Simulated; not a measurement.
This cell of NbAs (NbAs type, space group I4_1md) is off equilibrium:

```
CELL_PARAMETERS angstrom
     -1.71967     1.71967     5.79648
      1.71967    -1.71967     5.79648
      1.71967     1.71967    -5.79648
ATOMIC_POSITIONS crystal
  Nb 0.99874 0.99874 0.00000
  Nb 0.74874 0.24874 0.50000
  As 0.39035 0.39035 0.00000
  As 0.16726 0.66726 0.50000
```

Calculation: PBEsol (plane waves to 420 eV, PAW, scalar-relativistic). k mesh 15×15×15 (Γ-centred), Fermi-Dirac smearing 0.05 eV. E stands for the smeared free energy. Stress and pressure are positive under compression. With partly filled bands, energies and forces of such displacements shift with the k mesh and the smearing. At this level the bands of NbAs touch or barely overlap. NbAs is run without spin polarisation. NbAs was relaxed with its symmetry unable to fall. Relaxed NbAs has the space group of a phase filed in the COD or a table of measured cells, and wasn't matched to it further.

Q: What forces act on the atoms (eV/Å, Cartesian)?

A: 
| atom | Fx | Fy | Fz |
|---|---|---|---|
| Nb1 | 0.000 | 0.000 | -1.463 |
| Nb2 | 0.000 | 0.000 | -2.877 |
| As3 | 0.000 | 0.000 | 5.253 |
| As4 | 0.000 | 0.000 | -0.914 |

Q: What is the stress tensor (GPa)?

A: 
```
   -2.7      0.0      0.0
    0.0      7.1      0.0
    0.0      0.0      8.2
```
The pressure, a third of the trace, is 4.2 GPa.

Q: In it atom 3 sits (0.000, 0.000, -0.312) Å away from its relaxed site. What is its energy relative to the relaxed cell?

A: 773 meV/cell.

(For displaced atoms, the force is minus the slope of the energy, and its curvature is a force constant, which sets phonon frequencies.)
